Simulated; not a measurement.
Cells of YOF relaxed with PBEsol (plane waves to 420 eV, PAW, scalar-relativistic), each with a space-group label. One label is wrong.

**A**, labelled P6₃mc (No. 186)
```xyz
6
Lattice="3.7474 0.0000 0.0000 -1.8737 3.2454 0.0000 0.0000 0.0000 6.2536" Properties=species:S:1:pos:R:3 pbc="T T T"
F      0.0000     0.0000     1.3480
F      0.0000     0.0000     4.4748
O      1.8737     1.0818     6.0495
O      0.0000     2.1636     2.9227
Y      1.8737     1.0818     2.0580
Y      0.0000     2.1636     5.1848
```

**B**, labelled P6₃/mmc (No. 194)
```xyz
6
Lattice="3.7276 0.0000 0.0000 -1.8638 3.2282 0.0000 0.0000 0.0000 5.7413" Properties=species:S:1:pos:R:3 pbc="T T T"
Y      0.0000     0.0000     0.0000
Y      0.0000     0.0000     2.8706
O      0.0000     2.1522     1.4353
O      1.8638     1.0761     4.3060
F      0.0000     2.1522     4.3060
F      1.8638     1.0761     1.4353
```

**C**, labelled P4/mmm (No. 123)
```
CELL_PARAMETERS angstrom
      1.88710     1.08952     6.27240
     -1.88710     1.08952     6.27240
      0.00000    -2.17903     6.27240
ATOMIC_POSITIONS crystal
  Y  0.74127 0.74127 0.74127
  Y  0.25873 0.25873 0.25873
  O  0.62153 0.62153 0.62153
  O  0.37847 0.37847 0.37847
  F  0.13014 0.13014 0.13014
  F  0.86986 0.86986 0.86986
```

**D**, labelled P4/nmm (No. 129)
```xyz
6
Lattice="3.8109 0.0000 0.0000 0.0000 3.8109 0.0000 0.0000 0.0000 5.4213" Properties=species:S:1:pos:R:3 pbc="T T T"
Y      1.9054     0.0000     3.8566
Y      0.0000     1.9054     1.5647
O      0.0000     0.0000     2.7106
O      1.9054     1.9054     2.7106
F      1.9054     1.9054     0.0000
F      0.0000     0.0000     0.0000
```

### Question
Which label is wrong, and what should it be (tolerance 0.01 Å)?

### Answer
C: its symmetry is R-3m, hexagonal axes (No. 166), hR6; a = 3.774 Å, b = 3.774 Å, c = 18.817 Å, α = 90.00°, β = 90.00°, γ = 120.00°.

Each run could gain symmetry but not lose that of its start, so entries can be saddle points. From databases, or of a type measured for this composition: R-3m, hR6, non-magnetic; P4/nmm, tP6, non-magnetic; the others are generated cells (placed on structure types, drawn at random, substituted or restacked) that were not matched to a known phase here.

All four cells ran without spin polarisation. No Hubbard U is applied.
